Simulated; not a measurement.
## Formation energy of AcHg in the NaTl-type structure

The computed numbers are results of PBEsol, scalar-relativistic (no spin polarisation) in a plane-wave PAW code at 600 eV, Γ-centred 8×8×8 mesh, 0.05 eV Gaussian smearing; PAW files: the program's generated set soft_2.

The start was a prototype's sites filled with these elements, not a measured cell.

The structure is cubic, space group Fd-3m (No. 227). The conventional cell has a = 7.821 Å, b = 7.821 Å, c = 7.821 Å, α = 90.00°, β = 90.00°, γ = 90.00°. Ac (site symmetry -43m) is surrounded by 4 Ac at 3.39 Å and 4 Hg at 3.39 Å. Around Hg (site symmetry -43m) lie 4 Ac at 3.39 Å and 4 Hg at 3.39 Å. (Shells end 15 % past the nearest neighbour.)

The elements were computed in their standard states with the same datasets, cutoff and functional (metals past bismuth relaxed, though not below 94.5 % of their measured volumes, the rest of the way estimated from pressure and bulk modulus). Absolute energies hang on the potentials; compare differences alone.

Energy of the relaxed cell (4 atoms, smearing extrapolated to zero): -59053.091 eV. Elements, in eV/atom: Ac -15858.377, Hg -13668.017.

Q: What is the formation energy?

A: [-59053.091 − (2 × -15858.377 + 2 × -13668.017)] / 4 = -0.08 eV/atom, or -7 kJ per mole of atoms.

The value is for 0 K, without zero-point energy. A negative value shows stability against the elements alone, not against other compounds or structures.

For elements this heavy, spin–orbit coupling would shift levels and gaps; it isn't included here.

Cost: 5 of the runs behind this (PBEsol single point; inputs of 4 atoms) took 7.2 to 35 s of wall time each (median 8.5 s), on 4 threads (processor not recorded). The program was a development build.
